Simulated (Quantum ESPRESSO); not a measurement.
```yaml
crystal:
  lattice:
    - [2.85684, 1.64940, 2.33115]
    - [-2.85684, 1.64940, 2.33115]
    - [0.00000, -3.29879, 2.33115]
  atoms:
    - { symbol: Sc, position: [0.00000, 0.00000, 0.00000] }
    - { symbol: F, position: [0.50000, 0.00893, 0.99107] }
    - { symbol: F, position: [0.99107, 0.50000, 0.00893] }
    - { symbol: F, position: [0.00893, 0.99107, 0.50000] }
```
The cell was made here from a computed Materials Project entry: F2 and its equivalents moved by 0.04 Å along (-0.50, 0.87, 0.00), space group kept. The parent is ScF3 in R32; whether this form has been observed was not checked. Stability against distortions was not tested. The run has no spin polarisation.

A lattice sum over point charges, one formal value an element (Sc +3, F -1), with no Sternheimer factor, costs far less than a self-consistent run. Taken along the main axis of each site's self-consistent tensor, it gives:

```tsv
site	V along that axis, point charges (a.u.)
F (atoms 2, 3, 4)	0.183
```

How do the values of a PBE PAW density (pw.x of a modified build of Quantum ESPRESSO, JTH datasets) with the all-electron reconstruction of Petrilli and co-workers compare?


| site | Vzz, PAW (a.u.) | PAW over point charges |
|---|---|---|
| F | 0.636 | 3.5 |
  Cores are frozen. Against all-electron runs on small test molecules, this scheme's |Vzz| missed by −6 to +4 % (−29 % in KF) on F.
